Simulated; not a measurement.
CsBr (rock salt, Fm-3m) under volume change, DFT-r²SCAN with PAW potentials, scaled uniformly.

| V (Å³/atom) | E − E(relaxed) (meV/atom) | P (GPa) | gap on the k-mesh (eV) |
|---|---|---|---|
| 44.558 | 18.2 | 1.46 | 5.16 |
| 46.027 | 7.6 | 0.88 | 5.07 |
| 47.496 | … | … | … |
| 48.965 | 0.0 | 0.00 | 4.90 |
| 50.434 | 1.6 | -0.33 | 4.83 |
| 51.903 | 5.9 | -0.60 | 4.76 |
| 53.372 | … | … | … |

Q: Complete the blanks.

A: 
- 53.372, E − E(relaxed) (meV/atom): 12.5
- 53.372, P (GPa): -0.83
- 53.372, gap on the k-mesh (eV): 4.70
- 47.496, E − E(relaxed) (meV/atom): 1.8
- 47.496, P (GPa): 0.40
- 47.496, gap on the k-mesh (eV): 4.98

Q: What does a third-order Birch–Murnaghan fit give for V₀, B₀ and B′?

A: V₀ = 48.97 Å³/atom, B₀ = 12.1 GPa, B′ = 5.2.

Q: How does the gap respond to pressure near equilibrium?

A: dE_g/d ln V ≈ -2.5 eV, so dE_g/dP = −(dE_g/d ln V)/B₀ ≈ 210 meV/GPa (for the gap sampled on this mesh).

The workflow started from a Materials Project entry (that database holds measured and hypothetical structures alike); the Crystallography Open Database copy checked does not list it. It is not the phase usual at ambient conditions (space group No. 221). The r²SCAN relaxation kept the symmetry of its start; its stability against distortions is not shown here. Scalar-relativistic: spin–orbit coupling is off unless named, which matters more the heavier the elements.

Potentials: the later of the program's two PAW sets.
